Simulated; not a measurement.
HgS (zinc blende)

```
CELL_PARAMETERS angstrom
      0.00000     5.99178     5.99178
      2.99589     0.00000     2.99589
      2.99589     2.99589     0.00000
ATOMIC_POSITIONS crystal
  S  0.12500 0.25000 0.25000
  S  0.62500 0.25000 0.25000
  Hg 0.00000 0.00000 0.00000
  Hg 0.50000 0.00000 0.00000
```

The atoms are displaced by Q × the pattern below (from a DFPT mode at L = (0.5, 0.0, 0.0), largest move 1; Q in Å), at fixed cell. (q is in reciprocal vectors of the primitive cell; the cell shown is doubled to hold the pattern.)

```json
[
 {"atom": "S1", "x": "0.577", "y": "-0.577", "z": "-0.577"},
 {"atom": "S2", "x": "-0.577", "y": "0.577", "z": "0.577"},
 {"atom": "Hg3", "x": "0.024", "y": "-0.024", "z": "-0.024"},
 {"atom": "Hg4", "x": "-0.024", "y": "0.024", "z": "0.024"}
]
```

The numbers are results of PBE (plane waves to 420 eV, PAW, scalar-relativistic), not measurements. k mesh 5×10×10 (Γ-centred), Fermi-Dirac smearing 0.05 eV. With partly filled bands, energies and forces of such displacements shift with the k mesh and the smearing. At this level the bands of HgS touch or barely overlap. HgS was relaxed with its symmetry unable to fall. Spin-orbit coupling is left out, though Hg is heavy.

```json
[
 {"Q (Å)": "-0.100", "−dE/dQ from forces (eV/Å)": "1.705"},
 {"Q (Å)": "-0.083", "−dE/dQ from forces (eV/Å)": "1.415"},
 {"Q (Å)": "-0.067", "−dE/dQ from forces (eV/Å)": "1.129"},
 {"Q (Å)": "-0.050", "−dE/dQ from forces (eV/Å)": "0.845"},
 {"Q (Å)": "-0.033", "−dE/dQ from forces (eV/Å)": "0.562"},
 {"Q (Å)": "-0.017", "−dE/dQ from forces (eV/Å)": "0.281"},
 {"Q (Å)": "0.000", "−dE/dQ from forces (eV/Å)": "0.000"},
 {"Q (Å)": "0.017", "−dE/dQ from forces (eV/Å)": "-0.281"},
 {"Q (Å)": "0.033", "−dE/dQ from forces (eV/Å)": "-0.562"},
 {"Q (Å)": "0.050", "−dE/dQ from forces (eV/Å)": "-0.845"},
 {"Q (Å)": "0.067", "−dE/dQ from forces (eV/Å)": "-1.129"},
 {"Q (Å)": "0.083", "−dE/dQ from forces (eV/Å)": "-1.415"},
 {"Q (Å)": "0.100", "−dE/dQ from forces (eV/Å)": "-1.705"}
]
```

Q: What harmonic wavenumber does the curvature at Q = 0 give?

A: 266 cm⁻¹. E″ = 16.84 eV/Å², M = Σ mᵢ|uᵢ|² = 64.8 u, ν̃ = 521.5·√(|E″|/M).

(A displaced cell: forces are minus the slopes of the energy, force constants its curvatures, and phonons follow from these.)
